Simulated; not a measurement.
hypothetical Ta₂N (anti-CdI2 type)

```
CELL_PARAMETERS angstrom
      3.05057     0.00000     0.00000
     -1.52528     2.64187     0.00000
      0.00000     0.00000     4.79877
ATOMIC_POSITIONS crystal
  N  0.00000 0.00000 0.00000
  Ta 0.33333 0.66667 0.25528
  Ta 0.66667 0.33333 0.74472
```

In each cell atom 3 (Ta, nearest neighbour N at 2.145 Å; its periodic images, 3.1 Å or more away, move with it) moves by s·(1.000, 0.000, 0.000) (along Cartesian x), the rest being held.

Computed with PBEsol-D3(BJ) (plane waves to 420 eV, PAW, scalar-relativistic). k mesh 14×14×8 (Γ-centred), Fermi-Dirac smearing 0.05 eV. The energy includes the smearing's −TS. Left out: 2 of 11 points, with atoms too close for the PAW data. With partly filled bands, energies and forces of such displacements shift with the k mesh and the smearing. Spin-orbit coupling is left out, though Ta is heavy. Ta2N is run without spin polarisation. Ta2N was placed on the CdI2 prototype; in this space group it isn't among the measured cells at hand, so it is a hypothetical phase, unless it forms under other conditions. Ta2N was relaxed with its symmetry unable to fall. ΔE is measured from the undisplaced structure. The last digit holds for this mesh only.

```
s (Å)   ΔE (meV/cell)
------  -------------
-0.512         1228.5
-0.384          662.3
-0.256          280.7
-0.128           67.7
0.000             0.0
0.128            67.7
0.256           280.7
0.384           662.3
0.512          1228.5
```

### Question
What force constant k = d²E/ds² at s = 0 does the table give?

### Answer
8.2 eV/Å². It is the second difference of the nearest points, corrected with the next pair.

### Question
With k = 8.00 eV/Å² from the forces, is the well harmonic out to s = 0.512 Å?

### Answer
½ks² = 1049 meV/cell against the computed 1229 meV/cell, so the well is stiffer than harmonic there.

(A displaced cell: forces are minus the slopes of the energy, force constants its curvatures, and phonons follow from these.)
